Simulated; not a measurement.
# How far is this Hf₂SiO₆ from the hull?

All numbers below come from DFT PBE, scalar-relativistic, plane waves, PAW. Settings: cutoff 420 eV, Γ-centred meshes spaced at most about 0.3 Å⁻¹ (2π included), Gaussian smearing. No spin polarisation.

Energies over the elements count from the elements' standard structures at the same level (O₂ as a molecule), with no fitted energy shifts.

All energies are static (0 K, no zero-point motion). Spin–orbit coupling, which can matter for Hf, is left out.

The competitors are the elements and 10 reference phases of this chemical system (from databases or known types, among them Hf2Si, Hf3Si2, Hf5Si3, HfO2, HfSi, HfSi2, HfSiO4, Si3O), relaxed at the same level; some compounds that the Crystallography Open Database lists (SiO3) aren't among them, so the margin is a lower bound.

The candidate was reached from: Hf/Si ordered on a cell of SiO2.

```cif
data_structure
_symmetry_space_group_name_H-M 'P 1'
_symmetry_Int_Tables_number 1
_cell_length_a 5.7396
_cell_length_b 5.7396
_cell_length_c 6.4192
_cell_angle_alpha 90.000
_cell_angle_beta 90.000
_cell_angle_gamma 117.041
_cell_volume 188.35
loop_
_atom_site_label
_atom_site_type_symbol
_atom_site_fract_x
_atom_site_fract_y
_atom_site_fract_z
_atom_site_occupancy
Hf1 Hf 0.50000 0.00000 0.32079 1
Hf2 Hf 0.00000 0.50000 0.67921 1
Si1 Si 0.50000 0.50000 0.00000 1
O1 O 0.75408 0.56118 0.85290 1
O2 O 0.20094 0.79906 0.50000 1
O3 O 0.56118 0.75408 0.14710 1
O4 O 0.24592 0.43882 0.85290 1
O5 O 0.79906 0.20094 0.50000 1
O6 O 0.43882 0.24592 0.14710 1
```

**Question.** Where does it stand against these competitors?

**Answer.** Not stable. Its formation energy is -3.077 eV/atom. The lowest competing mixture at this composition is this:

```tsv
phase	space group	source	share of atoms	ΔE_f (eV/atom)
HfO2	P2_1/c (No. 14)	Materials Project	0.3333	-3.461
HfSiO4	I4_1/amd (No. 141)	COD	0.6667	-3.138
```

The mixture lies at -3.246 eV/atom, and the candidate lies at least 169 meV/atom above it. The candidate matches no cell in the subsets of the Crystallography Open Database and the Materials Project at hand. Whether it is a true minimum wasn't tested by phonons.
